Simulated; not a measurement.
SiC (rock salt), relaxed with r²SCAN (plane waves, PAW): a = b = c = 4.0283 Å, α = β = γ = 90.00°.

| Quantity | Value |
|---|---|
| ΔH_f (eV/atom) | 0.53 |
| B₀ by P(V) fit (GPa) | 266 |
| K_Hill (GPa) | 265 |
| G_Hill (GPa) | 250 |
| Θ_D (K) | 1270 |

Q: The same phase is relaxed and computed with PBEsol in the same code. What are the cell and these values now?

A: a = b = c = 4.0333 Å, α = β = γ = 90.00°.

ΔH_f (eV/atom): 0.39
B₀ by P(V) fit (GPa): 257
K_Hill (GPa): 259
G_Hill (GPa): 223
Θ_D (K): 1200

Not the usual ambient phase: SiC, rock salt. All cells were relaxed under the symmetry of their starts (and spin orders); stability against distortions was not tested throughout.

Potentials: the earlier of the program's two PAW sets. The files were generated under PBE; for other functionals the program regenerates the frozen cores, and for LDA and PBEsol the local potential too.

The program is a plane-wave DFT code.

Formation energies count from the lowest solids of the elements computed at the same level, not from gases.
